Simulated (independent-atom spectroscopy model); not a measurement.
**X-ray reflectivity of Cu / NiO / Al₂O₃**

Calculated: specular X-ray reflectivity by Parratt recursion with Névot-Croce roughness and Henke factors; no beam divergence or background; θ is the grazing angle of incidence, not 2θ. Photon energy 10000 eV; layers from the top.

```
layer  density (g/cm³)  thickness (nm)  roughness of its top (nm)
   Cu             8.41            25.8                       0.12
  NiO             6.36            9.51                       0.83
Al₂O₃             3.95       substrate                       0.19
```

```
θ (°)  log₁₀ R
 0.07    -0.02
 0.09    -0.03
 0.11    -0.04
 0.13    -0.05
 0.15    -0.05
 0.17    -0.06
 0.19    -0.08
 0.21    -0.09
 0.23    -0.11
 0.25    -0.13
 0.27    -0.16
 0.29    -0.22
 0.31    -0.34
 0.33    -0.58
 0.35    -0.84
 0.37    -1.01
 0.39    -1.08
 0.41    -1.31
 0.43    -1.60
 0.45    -1.51
 0.47    -1.48
 0.49    -1.71
 0.51    -2.03
 0.53    -1.97
 0.55    -1.88
 0.57    -2.00
 0.59    -2.22
 0.61    -2.25
 0.63    -2.22
 0.65    -2.34
 0.67    -2.53
 0.69    -2.50
 0.71    -2.38
 0.73    -2.43
 0.75    -2.70
 0.77    -2.94
 0.79    -2.74
 0.81    -2.59
 0.83    -2.66
 0.85    -2.93
 0.87    -3.13
 0.89    -2.96
 0.91    -2.86
 0.93    -2.96
 0.95    -3.18
 0.97    -3.20
 0.99    -3.07
 1.01    -3.07
 1.03    -3.25
 1.05    -3.46
 1.07    -3.33
 1.09    -3.17
 1.11    -3.20
 1.13    -3.44
 1.15    -3.69
 1.17    -3.51
 1.19    -3.34
 1.21    -3.37
 1.23    -3.59
 1.25    -3.80
```

The reflectivity stays below one half from 0.31° on. Away from its ends the grid shows 9 minima deeper than 0.02 in log₁₀ R, and log₁₀ R is -3.8 at 1.25°.
